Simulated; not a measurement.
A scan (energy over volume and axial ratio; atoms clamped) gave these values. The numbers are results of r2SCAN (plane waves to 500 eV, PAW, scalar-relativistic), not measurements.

The modulus against c/a change at fixed volume, (3/4V)·∂²E/∂(ln c/a)² (fit, atoms clamped) comes out as 221 GPa, an upper bound as the atoms could relax.

Problem. Of these crystals, all scanned alike, which one is it?
(A) BeO (wurtzite)
(B) SiC (wurtzite)
(C) hypothetical PbS (space group P6_3/mmc)

Solution. A, BeO (wurtzite). The others have, for the modulus against c/a change at fixed volume, (3/4V)·∂²E/∂(ln c/a)²: SiC 291 GPa, PbS 47 GPa

All were relaxed with their symmetry unable to fall. PbS was placed on the wurtzite prototype; in this space group it isn't among the measured cells at hand, so it is a hypothetical phase, unless it forms under other conditions; the measured ambient cells at hand have space group No. 225. Spin-orbit coupling is left out. The relaxation of PbS began in P6_3mc and ended in this group. In BeO and SiC the clamped atoms can't shift along c as the cell is strained, which overstates the modulus; in PbS symmetry fixes the atoms' fractional positions anyway, so clamping changes nothing.

(Under strain, the slope of the energy per volume gives the stress and its curvature an elastic modulus.)
